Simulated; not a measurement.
ThPb3 in the AuCu3-type structure

**The experiment.** The Crystallography Open Database holds a cell as deposited of cubic ThPb3 (space group Pm-3m), temperature not stated (1983): a = 4.859 Å, 28.68 Å³/atom.

Computed with an electronic-structure code (plane waves, PAW, 420 eV cutoff): PBEsol, scalar-relativistic, no spin polarisation, Γ-centred 8×8×8 mesh, 0.05 eV Gaussian smearing; PAW files: the program's generated set soft_2.

```xyz
4
Lattice="4.8353 0.0000 0.0000 0.0000 4.8353 0.0000 0.0000 0.0000 4.8353" Properties=species:S:1:pos:R:3 pbc="T T T"
Th    0.0000    0.0000    0.0000
Pb    0.0000    2.4176    2.4176
Pb    2.4176    2.4176    0.0000
Pb    2.4176    0.0000    2.4176
```

The start was a prototype's sites filled with these elements; the Crystallography Open Database holds the compound in this structure.

The cell above was scaled in volume, its shape and atoms being fixed by the lattice's symmetry. Energies are counted from the cell above.

| V (Å³/atom) | ΔE (meV/atom) | P (GPa) |
| --- | --- | --- |
| 27.13 | 10.3 | 3.0 |
| 27.70 | 2.5 | 1.4 |
| 28.26 | 0.0 | 0.0 |
| 28.83 | 2.3 | -1.3 |
| 29.39 | 8.8 | -2.4 |

Problem. What do the points give for the equilibrium volume, the bulk modulus and its pressure derivative (third-order Birch–Murnaghan)?

Solution. V0 = 28.26 Å³/atom, B0 = 67 GPa, B0′ = 4.7.

B0·V0 = 67.3 GPa × 28.26 Å³ = 11.87 eV/atom sets the scale: near the minimum ΔE ≈ ½ B0 V0 x², with x = V/V0 − 1, and a pressure of 0.7 GPa squeezes the volume by about 1 %. At the ends of the curve: x = −4.0 % predicts 9.5 meV/atom and the run gives 10.3; x = +4.0 % predicts 9.5 meV/atom and the run gives 8.8. Compression costs more and expansion less than the parabola says, since the crystal stiffens as it shrinks; B0′ measures that.

**Against experiment.** PBEsol gives 4.835 Å and 28.26 Å³/atom, −1.5 % in volume (−0.5 % in length) from the database's cell. PBEsol was built to cure PBE's overestimate of volumes, and the static lattice lacks thermal expansion.

Spin–orbit coupling, which matters for such heavy elements, is left out. The run is a metal.

Timing: 5 of the runs behind this (PBEsol single point; inputs of 4 atoms) took 2.4 to 15 s of wall time each (median 2.7 s), on 4 threads (processor not recorded). Launch command: `dft run input.yaml --threads 4 --pin off --max-ram 4096MiB --backend cpu --events-out ev --progress --plain --runs-dir out`. The program was a development build.
